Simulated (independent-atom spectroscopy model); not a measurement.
k-ratios are calculated against notional pure-element standards by Monte Carlo with 8000 tracks; absorption is included, secondary fluorescence is not, and H to Be give no line.

Q: At 25 keV and take-off angle 52.5° a compound of density 8.369 g/cm³ gives the k-ratios Nb Lα 0.230, Sb Lα 0.650. It holds only these elements. What is its simplest formula?

A: The composition follows by iterating the matrix correction: NbSb₂, with mass fractions Nb 27.6 %, Sb 72.4 %. The matrix corrections, mass fraction over k-ratio, are Nb 1.20, Sb 1.11; the escaping fractions of the generated X-rays are Nb 0.57, Sb 0.75.

Run: 1.3 s of CPU time on 1 thread of Intel(R) Xeon(R) Processor @ 2.60GHz (shared host), peak memory 0.87 GiB. The time includes the standards where they had not yet been cached.
